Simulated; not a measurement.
**Settings compared: In2Te2S**

Input:

```yaml
crystal:
  lattice:
    - [4.16319555, -0.02140461, 0.0068434]
    - [-2.10013432, 3.6171406, -0.01803588]
    - [-2.07179636, 1.17343923, 9.68427635]
  atoms:
    - { symbol: In, position: [0.126156, 0.907299, 0.32163] }
    - { symbol: In, position: [0.878963, 0.108678, 0.676974] }
    - { symbol: Te, position: [0.708449, 0.274719, 0.157905] }
    - { symbol: Te, position: [0.294966, 0.683672, 0.835732] }
    - { symbol: S, position: [0.506101, 0.492525, 0.503983] }
kpoints:
  mp_grid: { grid: [5, 5, 2], shift: [0.0, 0.5, 0.5] }
magnetization:
  spin_polarized: false
scf:
  occupations: { method: fermi_dirac }
hamiltonian:
  pseudopotentials: { kind: paw }
  xc: pbe
basis:
  ecutwfc: 420
output:
  forces: true
  stress: true
  eigenvalues: true
```

Run with:

```bash
dft run input.yaml --threads 1 --pin off --max-ram 2560MiB --backend cpu --events-out ev --progress --plain --runs-dir out
```

Origin of the cell: a known structure type with other elements, at an estimated volume, so it need not be a known compound.

The smearing width isn't typed, so it takes its default of 0.1 eV.

Output of this run (shortened):

```
Pseudopotentials: kind: paw
Pseudopotential: In, paw, valence charge 13, recommended cutoff 420 eV (normal), In.paw
Pseudopotential: Te, paw, valence charge 16, recommended cutoff 420 eV (normal), Te.paw
Pseudopotential: S, paw, valence charge 6, recommended cutoff 420 eV (normal), S.paw
Functional definition: PBE
  exchange = pbe_x(kappa = kappa, mu = beta*pi^2/3)
  correlation = pbe_c(beta = beta)
Crystal: 5 atoms, lattice volume = 145.521 Å³
Basis set: ecut = 420 eV, 2807 PW (Γ), exchange–correlation on 60×60×144 points (8 copies of the dense FFT grid, shifted against one another)
Bands: 39, of which v1, the nominal top of the filled ones, is band 32 counted from 1 (31 counted from 0)
Symmetry: 1 space group operations
Space group: P1 (ITA 1), of the structure as read, at distance tolerance 5.3e-5 Å
[… 7 lines left out …]
Initial density: superposition of atomic densities (neutral atoms: chi_scale 0, normalization atom), corrected by the library's trained network
Functional: x = pbe(κ = 0.804, μ = 0.219515), c = pbe(β = 0.066725)
SCF iter   1: F=—  HF=-26058.880465 eV  Δρ=2.07e-3  dr2=1.27e-2  defer=1
SCF iter   2: F=—  HF=-26058.876605 eV  Δρ=1.67e-3  dr2=7.29e-3  defer=8
SCF iter   3: F=—  HF=-26058.874500 eV  Δρ=2.98e-4  dr2=4.13e-4  defer=8
SCF iter   4: F=—  HF=-26058.874438 eV  Δρ=1.11e-4  dr2=3.16e-5  defer=8
SCF iter   5: F=—  HF=-26058.874427 eV  Δρ=1.99e-5  dr2=6.39e-7  defer=8
SCF iter   6: F=-26058.874427 eV  HF=-26058.874427 eV  Δρ=5.68e-6  dr2=4.91e-8
SCF 1 converged in 6 iterations: F = -26058.874427 eV  dr2 = 4.91e-8
SCF converged after 6 iterations
Free energy (F): -26058.874427 eV
Harris-Foulkes:  -26058.874427 eV  (|F-HF|=8.44e-9)
Internal energy: -26058.827970 eV  (E = F + TS)
E sigma→0 (E₀):  -26058.851199 eV
Entropy (-TS):   -0.046457 eV (-9.291 meV/atom)
Fermi energy:    7.870310 eV
--- Per-component energies (eV) ---
  E_band       = -623.262945
  E_kinetic    = 951.018176
  E_local      = -5275.814824  (includes V_loc(G=0)·N_el)
  E_nonlocal   = 144.124447
  E_hartree    = 2711.833938
  E_xc         = -774.182692
  E_vxc        = -491.605105  (∫ρ·V_xc dr)
  E_paw        = -18236.833230  (= ΣΔE_a)
  E_vpaw       = -1374.662414  (= ΣTr[D̂ρ^β])
  E_aug_tail   = -0.000333  (compensation charges beyond the density's cutoff)
  E_ewald      = -5578.973451
  E_smearing   = -0.046457  (= −TS)
  Σ components = -26058.874427   (vs F -26058.874427, Δ=0.00e0)
--- Forces (eV/Å), atoms counted from 1 ---
  atom   1  In    -0.410752    -0.216768     0.091483
  atom   2  In     0.489683    -0.372450    -0.553094
  atom   3  Te     0.406288     0.218153     0.055288
  atom   4  Te    -0.549483     0.459508     0.558148
  atom   5  S      0.064245    -0.088436    -0.151822
  max |Σ_I F_I| component: 1.95e-5 eV/Å
--- Stress (GPa, compression-positive) ---
        0.559301       1.188510      -1.365902
        1.188510       0.753919       0.426746
       -1.365902       0.426745       1.186753
  P = ⅓ Tr σ = 0.8333 GPa (8.333 kbar)
```

The same input was run again with these changes:

1. `kpoints.mp_grid.shift` [0.0, 0.5, 0.5] → [0.5, 0.5, 0.5]
2. `basis.ecutwfc` 420 → "58.8 Ry"; `kpoints.mp_grid.shift` [0.0, 0.5, 0.5] → [0.5, 0.5, 0.5]; `accuracy` default → high
3. `scf.occupations.method` fermi_dirac → cold; `scf.occupations.width` default → 0.05; `scf.n_extra_bands` default → 2; `magnetization` { spin_polarized: false } → { spin_polarized: true } (starts: ferro); typed moments: In1 3, In2 1, Te3 3, Te4 3, S5 2

```
 run            end  SCF iterations  P (GPa)  max force component (eV/Å)  gap on mesh (eV)  moment (μB)  ΔE(σ→0) (meV/atom)
base      converged               6     0.83                       0.558              none            –                   0
   1      converged               6     0.88                       0.565                 –            –                3.83
   2      converged               9     0.87                       0.565                 –            –                2.62
   3  input refused               0        –                           –                 –            –                   –
```

Energies are compared only where functional, datasets, charge and starting cell are the same.

Caveats of the base run: no spin-orbit coupling, though heavy elements are present; the k mesh is coarse if the cell is a metal.

The base run ran for 5.8 s of wall time on 1 CPU thread(s) of a shared host, from the program's own first density.
